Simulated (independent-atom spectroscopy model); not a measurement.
# BaP₁₀: microprobe k-ratios

Material: BaP₁₀, density 2.929 g/cm³ (from a DFT-relaxed cell). Simulated microprobe data: single-scattering Monte Carlo (8000 tracks, Dirac elastic cross sections, Joy-Luo stopping), k-ratios against notional pure-element standards, absorption on the way out, no fluorescence or Coster-Kronig feeding. H to Be give no line.

Beam 25 keV at normal incidence, take-off angle 52.5°.

```
 line  mass share (%)  k-ratio  k / mass fraction  escaping fraction  mean depth (nm)
Ba Lα            30.7    0.254               0.83               0.84             1300
 P Kα            69.3    0.549               0.79               0.64             1500
```

Run: 1.3 s of CPU time on 1 thread of Intel(R) Xeon(R) Processor @ 2.60GHz (shared host), peak memory 0.87 GiB. The time includes the standards where they had not yet been cached.
